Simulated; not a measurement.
A starting guess for Pr:

```xyz
4
Lattice="3.6723 0.0000 0.0000 -1.8362 3.1803 0.0000 0.0000 0.0000 11.8158" Properties=species:S:1:pos:R:3 pbc="T T T"
Pr     0.0000     0.0000     0.0000
Pr     0.0000     0.0000     5.9079
Pr     0.0000     2.1202     2.9539
Pr     1.8362     1.0601     8.8618
```
Starting moments (μB, in the order of the atoms Pr Pr Pr Pr): 2.0 2.0 2.0 2.0.

Q: What pressure does plane-wave PAW PBEsol find here?

A: -4.4 GPa.

Q: Cell and atoms are relaxed under the start's symmetry. What changes?

A: The volume shrinks by 31.2 % and the energy changes by -227 meV/atom; space group P6_3/mmc. Structure at the end of this first relaxation, on a coarse k-mesh:
```xyz
4
Lattice="3.2202 0.0000 0.0000 -1.6101 2.7888 0.0000 0.0000 0.0000 10.5670" Properties=species:S:1:pos:R:3 pbc="T T T"
Pr     0.0000     0.0000     0.0000
Pr     0.0000     0.0000     5.2835
Pr     0.0000     1.8592     2.6418
Pr     1.6101     0.9296     7.9253
```

The PBEsol relaxation kept the symmetry of its start. The runs shown start from the moments given; the last run of the workflow is ferromagnetic, chosen from 5 collinear starts compared on coarse meshes (ties went to the first, and starts can fall back to one state), not a proven ground state. The 4f shell is in the valence, and the state reached may lie above the lowest one. No Hubbard U is applied, and PBEsol lets the 4f electrons bind too strongly: the relaxed cell is far too small for real dhcp Pr at ambient pressure, which lies close to the starting cell. Scalar-relativistic: spin–orbit coupling is off unless named, which matters more the heavier the elements.

Potentials: the later of the program's two PAW sets.
